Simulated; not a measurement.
Problem. Be5Au in space group F-43m (No. 216; Be on 16e, Au on 4a, Be on 4c) is relaxed with the unnamed program at the PBE level (PAW). What lattice parameters of the conventional cell result?

Solution. a = 6.113 Å.

The workflow started from an entry of the Crystallography Open Database (COD). Whether it is the stable phase at ambient conditions was not checked. The cell was relaxed with PBE under the symmetry of its start; its stability against distortions is not shown here. Scalar-relativistic: spin–orbit coupling is off unless named, which matters more the heavier the elements.

Potentials: the later of the program's two PAW sets.
